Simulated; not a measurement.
Input:

CeO2:
```cif
data_CeO2
_chemical_formula_sum 'Ce1 O2'
_space_group_name_H-M_alt 'P 1'
_space_group_IT_number 1
_cell_length_a 3.84479
_cell_length_b 3.84479
_cell_length_c 3.84479
_cell_angle_alpha 60.000
_cell_angle_beta 60.000
_cell_angle_gamma 60.000
loop_
_space_group_symop_operation_xyz
  'x, y, z'
loop_
_atom_site_label
_atom_site_type_symbol
_atom_site_fract_x
_atom_site_fract_y
_atom_site_fract_z
_atom_site_occupancy
Ce1 Ce 0.00000 0.00000 0.00000 1
O1 O 0.75000 0.75000 0.75000 1
O2 O 0.25000 0.25000 0.25000 1
```

This is the r²SCAN-relaxed structure.

All from r²SCAN in a plane-wave PAW code, unless another level is named. Predict the electronic dielectric constant ε∞ (DFPT).

6.94.

What about the static dielectric constant ε0 (ions relaxed, cell fixed)?

28.5.

What about the Born charges (a third of the trace)?

Ce +5.73, O -2.86 e.

Predict the Bader charges.

Ce +2.40, O -1.20 e.

Space group Fm-3m (fluorite). The r²SCAN relaxation started from a hypothetical brookite-type cell and ended in fluorite; phonons on a q-mesh show no instability. The workflow began spin-polarised and lost its moments. The volume moved by -22 % from the brookite-type start, mostly through this change of structure. The 4f shell is in the valence. No Hubbard U is applied. Scalar-relativistic: spin–orbit coupling is off unless named, which matters more the heavier the elements.

Potentials: the later of the program's two PAW sets.
